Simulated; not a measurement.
Problem. Monolayer ScAs4Si2 (MA2Z4 (octahedral core, outer Z over the far inner Z)-type, P-3m1 in the vacuum cell, 7 atoms) is relaxed with the unnamed program at the r²SCAN+D4 level (PAW). What in-plane lattice and thickness result?

Solution. a = 3.711 Å; 9.92 Å between the outermost nuclei.

Electronic character: metallic. Work function: 5.40 eV. Gap with spin–orbit coupling: none. Bader charges: As -1.27 to -0.79, Si +1.26, Sc +1.59 e.

The layer was typed in or built on a layer type; whether it exists free-standing was not checked. The cell was relaxed with r²SCAN+D4 under the symmetry of its start; whether a distortion lowers the energy is not shown. The workflow began spin-polarised and lost its moments. The cell computed holds one Sc atom, so antiferromagnetic order between Sc atoms was not within reach. Spin–orbit coupling is left out wherever it is not named.

Potentials: the later of the program's two PAW sets.
